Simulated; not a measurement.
Data:

TaSi$_{2}$:
```
CELL_PARAMETERS angstrom
      4.76286     0.00000     0.00000
     -2.38143     4.12475     0.00000
      0.00000     0.00000     6.55410
ATOMIC_POSITIONS crystal
  Ta 0.00000 0.50000 0.33333
  Ta 0.50000 0.00000 0.00000
  Ta 0.50000 0.50000 0.66667
  Si 0.84090 0.68181 0.00000
  Si 0.15910 0.84090 0.66667
  Si 0.31819 0.15910 0.33333
  Si 0.15910 0.31819 0.00000
  Si 0.84090 0.15910 0.66667
  Si 0.68181 0.84090 0.33333
```

This is the PBEsol-relaxed structure.

**Question.** All from PBEsol in a plane-wave PAW code, unless another level is named. Estimate the electronic character.

**Answer.** metallic (no gap).

**Question.** Next, the density of states at the Fermi level?

**Answer.** 0.36 states/eV per atom (mean over ±0.08 eV).

**Question.** Predict the formation energy from the elements (no fitted shifts).

**Answer.** -0.58 eV/atom.

**Question.** What about the gap with spin–orbit coupling?

**Answer.** none (metallic).

Space group P6_422. The first step of the workflow began from a Materials Project structure, measured or hypothetical; the Crystallography Open Database files this formula in space group No. 181, but the cells were not matched. Its standing as an ambient phase is unchecked. The cell was relaxed with PBEsol under the symmetry of its start; of distortions, only those at the zone centre were tested. The run is not spin-polarised. The references are the lowest solids computed at this level, not always the standard phases. Scalar-relativistic: spin–orbit coupling is off unless named, which matters more the heavier the elements.

Potentials: the earlier of the program's two PAW sets. The files were generated under PBE; for other functionals the program regenerates the frozen cores, and for LDA and PBEsol the local potential too.
